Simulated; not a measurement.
HfSi$_{2}$:
```cif
data_Hf4Si8
_chemical_formula_sum 'Si8 Hf4'
_space_group_name_H-M_alt 'Cmcm'
_space_group_IT_number 63
_space_group_name_Hall '-C 2c 2'
_cell_length_a 3.62103
_cell_length_b 14.24084
_cell_length_c 3.61146
_cell_angle_alpha 90.000
_cell_angle_beta 90.000
_cell_angle_gamma 90.000
loop_
_atom_site_label
_atom_site_type_symbol
_atom_site_symmetry_multiplicity
_atom_site_Wyckoff_symbol
_atom_site_fract_x
_atom_site_fract_y
_atom_site_fract_z
_atom_site_occupancy
Si1 Si 4 c 0.00000 0.05520 0.25000 1
Si2 Si 4 c 0.00000 0.24991 0.75000 1
Hf1 Hf 4 c 0.00000 0.39528 0.25000 1
```
(The calculation used a cell of 6 atoms; values per cell refer to that cell.)

Relaxed at zero pressure with plane-wave PAW LDA.

### Question
The volume is raised by 6 % and shape and atoms relax at that volume. What pressure results, and how do the axes share the change?

### Answer
-7.4 GPa; a 1.7 %, b 2.8 %, c 1.4 %; the energy rises by 23 meV/atom.

### Question
Give the new structure.

### Answer

Space group Cmcm (No. 63); a = 3.683 Å, b = 14.636 Å, c = 3.662 Å, α = 90.00°, β = 90.00°, γ = 90.00°

| atom | site | symmetry | x | y | z |
|---|---|---|---|---|---|
| Si | 4c | m2m | 0.0000 | 0.0541 | 0.2500 |
| Si | 4c | m2m | 0.0000 | 0.2498 | 0.7500 |
| Hf | 4c | m2m | 0.0000 | 0.3942 | 0.2500 |

The phase is kept; no other phase was compared at this pressure.

Symmetry was held in the LDA relaxation; of distortions, only those at the zone centre were tested. No spin polarisation was allowed. Scalar-relativistic: spin–orbit coupling is off unless named, which matters more the heavier the elements.

Potentials: the later of the program's two PAW sets.
